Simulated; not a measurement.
BaF₂ (fluorite, space group No. 225) at seven volumes, PBE (plane waves, PAW), scaled uniformly. One row is withheld.

```csv
V (Å³/atom),P (GPa),gap on the k-mesh (eV)
18.481,?,?
19.090,3.86,7.00
19.699,1.76,6.87
20.308,0.00,6.73
20.918,-1.48,6.60
21.527,-2.73,6.47
22.136,-3.78,6.35
```

Fit the shown pressures and predict the withheld one.

P = (3/2)B₀(x^(7/2) − x^(5/2))[1 + (3/4)(B′ − 4)(x − 1)] with x = (V₀/V)^(2/3). Least squares on the six rows gives V₀ = 20.308 Å³/atom, B₀ = 53.8 GPa, B′ = 4.76. At V = 18.481, x = 1.0649 and P = 6.35 GPa. The run itself gave 6.36 GPa.

Do the same for the gap.

A parabola in y = ln(V/V₀) gives E_g = 6.73 + (-4.4)y + (0)y² eV; at y = -0.0943 that is 7.14 eV. The run gave 7.15 eV.

Space group Fm-3m (fluorite). The PBE relaxation kept the symmetry of its start. Spin–orbit coupling is left out wherever it is not named.

Potentials: the earlier of the program's two PAW sets.
